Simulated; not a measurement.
Relaxed candidate structures of ZrS₃:

A. P6₃/mmc (No. 194), hP8, AFLOW prototype AB3_hP8_194_c_bf (D0_18, as in Na3As); a = b = 4.481 Å, c = 8.392 Å, α = β = 90.00°, γ = 120.00°; S 2b (0.000, 0.000, 0.250); S 4f (0.667, 0.333, 0.083); Zr 2c (0.333, 0.667, 0.250); non-magnetic

B. R-3m, hexagonal axes (No. 166), hR8; a = b = 7.820 Å, c = 16.074 Å, α = β = 90.00°, γ = 120.00°; S 6c (0.000, 0.000, 0.365); S 9d (0.500, 0.500, 0.500); S 3b (0.000, 0.000, 0.500); Zr 6c (0.000, 0.000, 0.216); ferromagnetic

C. P2₁/m (No. 11), mP8; a = 5.1848 Å, b = 3.6496 Å, c = 9.2477 Å, α = 90.00°, β = 97.40°, γ = 90.00°; Zr 2e (0.285, 0.250, 0.651); S 2e (0.238, 0.750, 0.447); S 2e (0.875, 0.250, 0.178); S 2e (0.476, 0.250, 0.178); non-magnetic

D. C2/m (No. 12), mS16; a = 6.591 Å, b = 10.823 Å, c = 5.080 Å, α = 90.00°, β = 92.97°, γ = 90.00°; Zr 4g (0.000, 0.161, 0.000); S 4i (0.244, 0.000, 0.131); S 8j (0.214, 0.309, 0.340); non-magnetic

E. P4/mmm (No. 123), tP4, AFLOW prototype AB3_tP4_123_a_ce (L6_0, as in Ti3Cu); a = b = 4.4792 Å, c = 3.3428 Å, α = β = γ = 90.00°; S 1c (0.500, 0.500, 0.000); S 2e (0.000, 0.500, 0.500); Zr 1a (0.000, 0.000, 0.000); non-magnetic

F. R-3c, hexagonal axes (No. 167), hR8; a = b = 6.609 Å, c = 11.424 Å, α = β = 90.00°, γ = 120.00°; Zr 6a (0.000, 0.000, 0.250); S 18e (0.608, 0.608, 0.250); non-magnetic

Rank these by energy per atom (lowest first), as r2SCAN (plane waves to 500 eV, PAW, scalar-relativistic) gives it.

C (reference, the lowest of the structures calculated here), D (+265 meV/atom), F (+0.54 eV/atom), A (+0.68 eV/atom), B (+722 meV/atom), E (+1.13 eV/atom)

Which candidates are metallic at this level, and what gaps do the others have?

No gap: A, E, F. B: 0.34 eV; its edges lie in opposite spin channels (no spin-orbit coupling); C: 1.49 eV (no spin-orbit coupling); D: 1.00 eV (no spin-orbit coupling).

 1 generated cell of layers, chains or molecules, poorly bound without dispersion, is left out. Each run could gain symmetry but not lose that of its start, so entries can be saddle points. C has the known monoclinic structure of ZrS₃, with S–S pairs; the others are hypothetical cells (placed on structure types or drawn at random). Each structure is listed in the lowest spin state found for it. Static energies at zero pressure. Spin states reached: non-magnetic, ferromagnetic; non-magnetic ones ran without spin or lost their moments; spin orders were not searched systematically. Without a van der Waals term the distances between weakly bound units are poorly fixed.
